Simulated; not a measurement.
Question: HfSiO4 in space group I4_1/amd (No. 141; Hf on 4a, Si on 4b, O on 16h) is relaxed with plane-wave PAW PBE. What lattice parameters of the conventional cell result?

Answer: a = 6.645 Å, c = 6.014 Å.

Question: Give the free coordinates with the occupied sites.

Answer: In one choice of origin and axes:

```tsv
atom	site	symmetry	x	y	z
Hf	4a	-4m2	0.0000	0.0000	0.0000
Si	4b	-4m2	0.0000	0.0000	0.5000
O	16h	.m.	0.3158	0.0000	0.0689
```

Question: Is it a metal or does it have a gap at this level?

Answer: A gap of 5.31 eV, indirect.

The PBE relaxation kept the symmetry of its start. No spin polarisation was allowed. Spin–orbit coupling is left out wherever it is not named.

Potentials: the later of the program's two PAW sets.
